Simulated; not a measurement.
**AlInSb₂: a vibration from a frozen displacement**

Computed with DFT r2SCAN, scalar-relativistic, plane waves, PAW. Cutoff 500 eV, Γ-centred 6×6×4 k-points, Gaussian smearing of 0.05 eV. Spin–orbit coupling is left out, which matters for the heavy elements here. No spin polarisation. Energies are free energies at this smearing, counted from the undisturbed cell; pressure is positive in compression.

Reference structure (as given, not relaxed at this level; it stands at -0.1 GPa, and it needn't be the usual structure):

```
Al In Sb
1.0
     4.50617    0.00000    0.00000
     0.00000    4.50617    0.00000
     0.00000    0.00000    6.34882
Al In Sb
1 1 2
Direct
  0.00000 0.00000 0.00000
  0.50000 0.50000 0.50000
  0.00000 0.50000 0.23337
  0.50000 0.00000 0.76663
```

Atom 2 (In) is moved by x along the Cartesian unit vector (0.577, 0.577, 0.577); the cell and all other atoms stay fixed. The cell's volume is 128.92 Å³; the moved atoms weigh 114.818 u together and the others 270.502 u. Some rows repeat others by symmetry and weren't run.

| x (Å) | ΔE (meV/cell) | total force on the moved atoms along the move (eV/Å) | pressure (GPa) |
| --- | --- | --- | --- |
| -0.2000 | 146.24 | 1.4791 | 0.2576 |
| -0.1750 | 111.67 | 1.2873 | 0.1715 |
| -0.1500 | 81.85 | 1.0984 | 0.0973 |
| -0.1250 | 56.73 | 0.9118 | 0.0348 |
| -0.1000 | 36.25 | 0.7271 | -0.0162 |
| -0.0750 | 20.36 | 0.5439 | -0.0557 |
| -0.0500 | 9.04 | 0.3620 | -0.0839 |
| -0.0250 | 2.26 | 0.1808 | -0.1008 |
| 0.0000 | 0.00 | 0.0000 | -0.1064 |
| 0.0250 | 2.26 | -0.1808 | -0.1008 |
| 0.0500 | 9.04 | -0.3620 | -0.0839 |
| 0.0750 | 20.36 | -0.5439 | -0.0557 |
| 0.1000 | 36.25 | -0.7271 | -0.0162 |
| 0.1250 | 56.73 | -0.9118 | 0.0348 |
| 0.1500 | 81.85 | -1.0984 | 0.0973 |
| 0.1750 | 111.67 | -1.2873 | 0.1715 |
| 0.2000 | 146.24 | -1.4791 | 0.2576 |

Problem. What frequency belongs to this motion?

Solution. The force constant is k = −dF/dx = 7.231 eV/Å², from the parabola through x = -0.0250, 0 and 0.0250. In every cell the moved atoms swing against the rest, so the mass is μ = m₁m₂/(m₁ + m₂) = 80.604 u, and ν̃ = 521.5 cm⁻¹ × √(|k|/μ) = 156 cm⁻¹. The pattern needn't be a normal mode: ν̃² is then a weighted mean of the squared nonzero frequencies at the zone centre of this cell, taken without macroscopic field, so it lies between the lowest and the highest of them.

Problem. How far does the harmonic law reach?

Solution. At x = -0.200 Å, kx²/2 = 144.61 meV against the computed 146.24 meV (+1.1 %): the well is still close to harmonic there.

Problem. The pressure changes with x². What does that say about the frequency under compression?

Solution. With E = k(V)x²/2, k ∝ V^(−2γ) and x scaling with the cell as V^(1/3), P − P0 = −∂E/∂V = (2γ − 2/3) ΔE/V. At x = 0.0500 Å, V(P − P0) = 128.92 × 0.02249 / 160.2 eV = 18.10 meV and ΔE = 9.04 meV, so γ = 1/3 + V(P − P0)/(2ΔE) = 1.33. This is the Grüneisen parameter of the motion under uniform scaling of the cell: shrinking the cell evenly by 1 % in volume raises the frequency by about 1.33 %.

Timing: 9 of the runs behind this (r2SCAN single point; inputs of 4 atoms) took 17 to 35 s of wall time each (median 18 s), on 1 to 2 threads of AMD EPYC (Zen 3) or Intel Xeon Platinum 8488C (Sapphire Rapids). Launch command of the longest: `dft run input.yaml --threads 1 --pin off --max-ram 2560MiB --backend cpu --events-out ev --progress --plain --runs-dir out`. The hosts were shared with other jobs. The program was a development build.
